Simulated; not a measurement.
This cell of hypothetical WSe2 (rutile) is off equilibrium:

```
CELL_PARAMETERS angstrom
      6.20644     0.00000     0.00000
      0.00000     6.20644     0.00000
      0.00000     0.00000     3.38441
ATOMIC_POSITIONS crystal
  W  0.46582 0.46582 0.50000
  W  0.00000 0.00000 0.00000
  Se 0.78635 0.78635 0.50000
  Se 0.28635 0.71365 0.00000
  Se 0.71365 0.28635 0.00000
  Se 0.21365 0.21365 0.50000
```

All values below come from PBE (plane waves to 420 eV, PAW, scalar-relativistic). k mesh 6×6×11 (Γ-centred), Fermi-Dirac smearing 0.05 eV. E stands for the smeared free energy. Stress and pressure are positive under compression. With partly filled bands, energies and forces of such displacements shift with the k mesh and the smearing. Spin-orbit coupling is left out, though W is heavy. WSe2 is run without spin polarisation. WSe2 was placed on the rutile prototype; in this space group it isn't among the measured cells at hand, so it is a hypothetical phase, unless it forms under other conditions; the measured ambient cells at hand have space group No. 194. WSe2 was relaxed with its symmetry unable to fall.

What forces act on the atoms (eV/Å, Cartesian)?


```tsv
atom	Fx	Fy	Fz
W1	2.680	2.680	0.000
W2	-1.018	-1.018	0.000
Se3	0.240	0.240	0.000
Se4	0.298	-0.235	0.000
Se5	-0.235	0.298	0.000
Se6	-1.965	-1.965	0.000
```

What is the stress tensor (GPa)?


```
    4.7      5.3      0.0
    5.3      4.7      0.0
    0.0      0.0     -1.5
```
The pressure, a third of the trace, is 2.6 GPa.

In it atom 1 sits (-0.212, -0.212, 0.000) Å away from its relaxed site. What is its energy relative to the relaxed cell?

417 meV/cell.

(For displaced atoms, the force is minus the slope of the energy, and its curvature is a force constant, which sets phonon frequencies.)
